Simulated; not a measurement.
SiGe in space group P6_222 (No. 180; Ge on 3d, Si on 3c) at seven volumes, PBE in a plane-wave PAW code, shape and atoms relaxed at each. One row is withheld.

```tsv
V (Å³/atom)	P (GPa)
17.947	9.21
18.539	5.61
19.131	2.57
19.722	0.00
20.314	-2.16
20.906	-3.95
21.497	?
```

**Question.** Fit the shown pressures and predict the withheld one.

**Answer.** P = (3/2)B₀(x^(7/2) − x^(5/2))[1 + (3/4)(B′ − 4)(x − 1)] with x = (V₀/V)^(2/3). Least squares on the six rows gives V₀ = 19.724 Å³/atom, B₀ = 78.1 GPa, B′ = 4.72. At V = 21.497, x = 0.9442 and P = -5.49 GPa. The run itself gave -5.47 GPa.

The cell is a constructed one: a structure type filled with these elements; neither database checked (COD, Materials Project) lists it. Whether it is the stable phase at ambient conditions was not checked. Symmetry was held in the PBE relaxation; its stability against distortions is not shown here.

Potentials: the later of the program's two PAW sets.
